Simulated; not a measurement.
TaN in space group I4_1md (No. 109; Ta on 4a, N on 4a) under volume change, plane-wave PAW PBE, shape and atoms relaxed at each volume.

```json
[
 {"V (Å³/atom)": "9.943", "E − E(relaxed) (meV/atom)": "109.8", "P (GPa)": "38.89", "gap on the k-mesh (eV)": "0.68"},
 {"V (Å³/atom)": "10.271", "E − E(relaxed) (meV/atom)": "46.1", "P (GPa)": "23.78", "gap on the k-mesh (eV)": "0.65"},
 {"V (Å³/atom)": "10.598", "E − E(relaxed) (meV/atom)": "10.9", "P (GPa)": "10.94", "gap on the k-mesh (eV)": "0.63"},
 {"V (Å³/atom)": "10.926", "E − E(relaxed) (meV/atom)": "0.0", "P (GPa)": "0.01", "gap on the k-mesh (eV)": "0.60"},
 {"V (Å³/atom)": "11.254", "E − E(relaxed) (meV/atom)": "9.7", "P (GPa)": "-9.29", "gap on the k-mesh (eV)": "0.58"},
 {"V (Å³/atom)": "11.582", "E − E(relaxed) (meV/atom)": "37.1", "P (GPa)": "-17.18", "gap on the k-mesh (eV)": "0.55"},
 {"V (Å³/atom)": "11.910", "E − E(relaxed) (meV/atom)": "79.2", "P (GPa)": "-23.88", "gap on the k-mesh (eV)": "0.52"}
]
```

### Question
What does a third-order Birch–Murnaghan fit give for V₀, B₀ and B′?

### Answer
V₀ = 10.93 Å³/atom, B₀ = 335 GPa, B′ = 4.4.

### Question
How does the gap respond to pressure near equilibrium?

### Answer
dE_g/d ln V ≈ -0.9 eV, so dE_g/dP = −(dE_g/d ln V)/B₀ ≈ 2.6 meV/GPa (for the gap sampled on this mesh).

A made-up cell: these elements were put on the sites of a structure type; neither database checked (COD, Materials Project) lists it. It is not the phase usual at ambient conditions (hexagonal ε-TaN). The PBE relaxation kept the symmetry of its start; whether a distortion lowers the energy is not shown. No spin polarisation was allowed. Scalar-relativistic: spin–orbit coupling is off unless named, which matters more the heavier the elements.

Potentials: the later of the program's two PAW sets.
